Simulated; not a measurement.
A trial cell of Ti2Si6Mo, before relaxation:

```
Ti Si Mo
1.0
     0.00000    4.10645    7.09210
     2.36403    0.00000    7.09210
     2.36403    4.10645    0.00000
Ti Si Mo
2 6 1
Direct
  0.83333 0.83333 0.16667
  0.16667 0.16667 0.83333
  0.16633 0.50033 0.49967
  0.49967 0.83367 0.16633
  0.83300 0.16700 0.83300
  0.50033 0.16633 0.83367
  0.83367 0.49967 0.50033
  0.16700 0.83300 0.16700
  0.50000 0.50000 0.50000
```

Theory: DFT PBE, scalar-relativistic, plane waves, PAW. Cutoff 420 eV, Gaussian smearing, Γ-centred meshes. Cell and atoms relax first on a coarse mesh and then on a finer one. In between, the cell is made exact in the group found at 0.06 Å. In metals the finer mesh still leaves noise of several meV/atom or more. The steps can't lower the symmetry of their start. No spin polarisation in the relaxation; trial moments died out in a coarse test.

A guess keeps its type if space group and coordination stay and the shape of the cell changes little (axis ratios within about 15 %, angles within 6°); the volume may change.

Question: Will the relaxed cell still be of the starting type?

Answer: It keeps its type. The symmetry stays Fmmm (No. 69). The volume per atom shrinks by 8.2 %, from 15.3 to 14.0 Å³. The shortest distance goes from 2.73 Å (Si–Si) to 2.62 Å (Si–Si). Counting neighbours within 15 % of an atom's shortest distance, the start has Mo 10, Si 10, Ti 10 and the end Mo 10, Si 10, Ti 10.

The last run used a 10×10×10 mesh for its 9-atom cell and Gaussian smearing of 0.10 eV. A structure relaxed within its symmetry needn't be a true minimum.

Wall times with 9 atoms in the input, where recorded: PBE single point (2 runs), 11 to 48 s each; PBE cell relaxation (2 runs), 69 s to 6.7 min each. They ran on one thread of AMD EPYC (Zen 3). Launch command: `dft run input.yaml --threads 1 --pin off --max-ram 2560MiB --backend cpu --events-out ev --progress --plain --runs-dir out`. Each time covers all that its run computed. The hosts were shared, and the program was a development build.
